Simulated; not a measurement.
One stationary structure of PbSe. Space group Pm-3m (No. 221), CsCl type. All values below come from PBEsol (plane waves to 420 eV, PAW, scalar-relativistic).

```xyz
2
Lattice="3.7065 0.0000 0.0000 0.0000 3.7065 0.0000 0.0000 0.0000 3.7065" Properties=species:S:1:pos:R:3 pbc="T T T"
Pb     0.0000     0.0000     0.0000
Se     1.8533     1.8533     1.8533
```

| Item | Result |
|---|---|
| Volume per atom | 25.46 Å³ |
| Band gap | zero (metallic) |
| Density of states at the Fermi level | about 0.44 states/eV/atom (0.05 eV Fermi–Dirac broadening, 13×13×13 k-mesh) |
| Shortest distances | Pb–Se 3.21 Å |
| k-mesh | 13×13×13 |

No spin polarisation in the result.

The run could not lose the symmetry of its start.

All atoms sit on sites fixed by symmetry, so only the cell could relax.

The first start was generated by placing the elements on the sites of a structure type. Materials Project lists a structure of PbSe in the same space group, Pm-3m (No. 221); the sites were not compared with it, nor with measured phases. Known forms of PbSe include space group No. 225.
